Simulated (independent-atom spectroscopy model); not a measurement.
Calculated for a thin film: kinematic factor at the mean atomic weight, Rutherford cross section in the laboratory frame with L'Ecuyer screening, area = atoms × cross section. Energy loss, isotope splitting and nuclear resonances are left out, resolution is ideal, and atoms about as light as the ion give no peak. Conditions: 1 MeV ⁴He ions, scattering angle 160°.

**Question.** Which composition gives this spectrum?

```
energy (keV)  relative intensity
         644                17.7
         890                62.2
         914               100.0
```

In this model the signal per atom, relative to the largest, is 0.0591 for the peak at 644, 0.622 for the peak at 890, 1.00 for the peak at 914.

A. Cs₂YbCl₄
B. Cs₂Yb₂Cl₃
C. Cs₂Yb₃Cl₂
D. CsYbCl₃

**Answer.** D. Assignments: 644 Cl, 890 Cs, 914 Yb. Intensity over signal per atom gives Cl 17.7/0.0591 ≈ 300, Cs 62.2/0.622 ≈ 100, Yb 100.0/1.00 ≈ 100, in the ratio 3 : 1 : 1.
